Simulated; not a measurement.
## Energy ranking of Ti₂Tl structures

Level of theory: DFT PBE, scalar-relativistic, plane waves, PAW. All cells share a 420 eV cutoff and Γ-centred k meshes spaced at most about 0.3 Å⁻¹ (about 0.25 or finer for metals, 2π included). Spin is collinear in cells that carry moments; the others ran without spin or lost their moments.

Formation energies are uncorrected and refer to the elements' standard structures at the same level.

Temperature and zero-point effects are left out. The comparison covers the computed candidates alone. For metals, differences of a few meV/atom aren't resolved. These runs have no spin–orbit coupling, which can matter for Tl. Another magnetic order may lie lower.

Invented guesses were relaxed alike, and ends that match in structure, energy and magnetic state were merged. ΔE counts from the first row. Coordination counts all near atoms (those within 1.25 times the shortest distance at each site; a plus sign parts nearer from farther groups). The ends were matched against large subsets of the Crystallography Open Database and the Materials Project, so a missing match doesn't prove that a structure is unreported.

| # | reached from | type and space group | atoms | Å³/atom | coordination | ΔE (meV/atom) | gap on mesh (eV) | moments | in databases |
| --- | --- | --- | --- | --- | --- | --- | --- | --- | --- |
| 1 | cadmium chloride type (R-3m) | R-3m (No. 166) | 3 | 19.9 | Ti 12, Tl 12 | 0 | 0.00 | none | no match |
| 2 | AlB2 type (P6/mmm) | P6/mmm (No. 191) | 3 | 19.0 | Ti 11, Tl 14 | 152 | 0.00 | none | no match |
| 3 | Hg2Rh type (P4/mmm) | P4/mmm (No. 123) | 3 | 22.0 | Ti 8, Tl 8 | 415 | 0.00 | none | no match |
| 4 | DyH2 type (Fm-3m) | fluorite, Fm-3m (No. 225) | 3 | 23.1 | Ti 4+6, Tl 8 | 425 | 0.00 | parallel, 0.8 μB | no match |

The lowest: Space group R-3m (No. 166), trigonal, a = 3.112 Å, c = 21.399 Å. Ti is surrounded by 3 Ti at 2.80 Å, 3 Tl at 3.07 Å and 6 Ti at 3.11 Å; Tl is surrounded by 6 Ti at 3.07 Å and 6 Tl at 3.11 Å. Its energy over the elements is +0.12 eV/atom. A positive value: parting into the elements would lower its energy. An observed structure of this formula, if there is one, may be missing.

```yaml
crystal:
  lattice:
    - [1.55621, 0.89848, 7.13303]
    - [-1.55621, 0.89848, 7.13303]
    - [0.00000, -1.79695, 7.13303]
  atoms:
    - { symbol: Ti, position: [0.78315, 0.78315, 0.78315] }
    - { symbol: Ti, position: [0.21685, 0.21685, 0.21685] }
    - { symbol: Tl, position: [0.00000, 0.00000, 0.00000] }
```

The second: Space group P6/mmm (No. 191), hexagonal, a = 4.751 Å, c = 2.919 Å. Ti is surrounded by 3 Ti at 2.74 Å, 2 Ti at 2.92 Å and 6 Tl at 3.11 Å; around Tl lie 2 Tl at 2.92 Å and 12 Ti at 3.11 Å. Counting all near atoms, the first has Ti 12, Tl 12 and the second has Ti 11, Tl 14. Cells relaxed within their symmetry can be saddle points.

```cif
data_structure
_symmetry_space_group_name_H-M 'P 1'
_symmetry_Int_Tables_number 1
_cell_length_a 4.7510
_cell_length_b 4.7510
_cell_length_c 2.9192
_cell_angle_alpha 90.000
_cell_angle_beta 90.000
_cell_angle_gamma 120.000
_cell_volume 57.07
loop_
_atom_site_label
_atom_site_type_symbol
_atom_site_fract_x
_atom_site_fract_y
_atom_site_fract_z
_atom_site_occupancy
Ti1 Ti 0.33333 0.66667 0.50000 1
Ti2 Ti 0.66667 0.33333 0.50000 1
Tl1 Tl 0.00000 0.00000 0.00000 1
```

Some types were kept out of the candidates beforehand, so the set may lack a known form.
